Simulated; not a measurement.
Task: Volume from PBE minus that from r²SCAN+D4 (% of the latter), each on its own relaxed cell (plane waves, PAW; no spin–orbit coupling, no Hubbard U), over 26 phases of the class «halides»: what sign and size do you expect?

Result: Mean 15.8 %, median 16.0 %, mean absolute 15.8 %; eight in ten lie between 4.7 and 26.7 %, and 100 % are above zero.

The phases are those computed here (of each formula those with measured values and the lowest at some level), not a balanced benchmark, and neither functional is the truth. Pairs that end in unlike spin orders or unlike minima (c/a over 6 % apart, 30 % for weakly bound crystals), magnets with 4f shells, solids of gases and phases set aside for tests are left out.

Any phases with moments are in the orders computed and without U. The class holds many weakly bound layers, chains or molecules, which PBE without a dispersion correction tends to leave too loose. Some phases of the class relaxed far from the usual cell at some level.

All cells were relaxed under the symmetry of their starts (and spin orders); stability against distortions was not tested throughout. Scalar-relativistic: spin–orbit coupling is off unless named, which matters more the heavier the elements.

Potentials: the later of the program's two PAW sets.

The program is a plane-wave DFT code.
